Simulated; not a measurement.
Consider the following.

Ta:
```
CELL_PARAMETERS angstrom
      2.86856     0.00000     0.00000
     -1.43428     2.48425     0.00000
      0.00000     0.00000     5.08334
ATOMIC_POSITIONS crystal
  Ta 0.33333 0.66667 0.75000
  Ta 0.66667 0.33333 0.25000
```

This is the PBEsol-relaxed structure.

Q: All from PBEsol in a plane-wave PAW code, unless another level is named. Predict the density of states at the Fermi level.

A: 1.3 states/eV per atom (mean over ±0.08 eV).

Q: And the gap with spin–orbit coupling?

A: none (metallic).

Space group P6_3/mmc (hcp (Mg type)). The start of the workflow was typed in or built on a structure type; the Crystallography Open Database copy checked does not list it. It is not the phase usual at ambient conditions (space group No. 229). The cell was relaxed with PBEsol under the symmetry of its start. At this level the phase is dynamically unstable (imaginary phonons). No spin polarisation was allowed. Spin–orbit coupling is left out wherever it is not named.

Potentials: the earlier of the program's two PAW sets. The files were generated under PBE; for other functionals the program regenerates the frozen cores, and for LDA and PBEsol the local potential too.
